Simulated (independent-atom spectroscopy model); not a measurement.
Calculated: specular X-ray reflectivity by Parratt recursion with Névot-Croce roughness and Henke factors; no beam divergence or background; θ is the grazing angle of incidence, not 2θ. Photon energy 8047.8 eV (λ = 1.5406 Å).

Question: A film of Al lies on GaAs (density 5.32 g/cm³, roughness 0.16 nm). What thickness, density and surface roughness give this curve?

(θ (°), log₁₀ R): (0.100, -0.01), (0.150, -0.01), (0.200, -0.02), (0.250, -0.05), (0.300, -0.25), (0.350, -1.35), (0.400, -1.42), (0.450, -1.61), (0.500, -1.94), (0.550, -2.45), (0.600, -3.43), (0.650, -3.91), (0.700, -3.04), (0.750, -2.82), (0.800, -2.81), (0.850, -2.96), (0.900, -3.27), (0.950, -3.86), (1.000, -5.82), (1.050, -4.17), (1.100, -3.70), (1.150, -3.55), (1.200, -3.57), (1.250, -3.74), (1.300, -4.09), (1.350, -4.83), (1.400, -5.74), (1.450, -4.54), (1.500, -4.19), (1.550, -4.08), (1.600, -4.12), (1.650, -4.31), (1.700, -4.72), (1.750, -5.69), (1.800, -5.67), (1.850, -4.86), (1.900, -4.58), (1.950, -4.50), (2.000, -4.57), (2.050, -4.79), (2.100, -5.27), (2.150, -6.62), (2.200, -5.76), (2.250, -5.14), (2.300, -4.91), (2.350, -4.86), (2.400, -4.96), (2.450, -5.22), (2.500, -5.78), (2.550, -7.81), (2.600, -5.90), (2.650, -5.40), (2.700, -5.21), (2.750, -5.19), (2.800, -5.31), (2.850, -5.61), (2.900, -6.28), (2.950, -7.52), (3.000, -6.05), (3.050, -5.64)

Answer: The curve was made with thickness 11.3 nm, density 2.47 g/cm³ and roughness 0.18 nm. In a fit the fringe spacing fixes the thickness, the fringe contrast the density (the film is lighter than the substrate, whose critical angle can dominate), and the decay at high angle the roughness. Three successive clear minima on this grid, from 2.15° to 2.95°, give λ/(2Δsin θ) ≈ 11 nm without a refraction correction.
